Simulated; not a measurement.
Simulated powder pattern, Cu Kα, λ = 1.54184 Å (kinematic, ideal powder, no thermal factors, no anomalous dispersion; the 30 strongest lines at most, above 1 %, up to 2θ = 90°):

```tsv
2θ (°)	I/Imax (%)
23.80	46
33.91	100
41.86	42
48.72	36
54.92	21
60.68	38
71.37	21
76.44	10
81.41	17
86.31	14
```

The pattern belongs to a structure relaxed with LDA (plane waves, PAW).

The compound is LaAlO3.

### Question
Give the crystal system and the lattice parameters.

### Answer
cubic, Pm-3m; a = 3.738 Å.

This is a known high-temperature phase of the composition, computed here at zero pressure and temperature. Symmetry was held in the LDA relaxation. At this level the phase is dynamically unstable (imaginary phonons). Scalar-relativistic: spin–orbit coupling is off unless named, which matters more the heavier the elements.

Potentials: the earlier of the program's two PAW sets. The files were generated under PBE; for other functionals the program regenerates the frozen cores, and for LDA and PBEsol the local potential too.
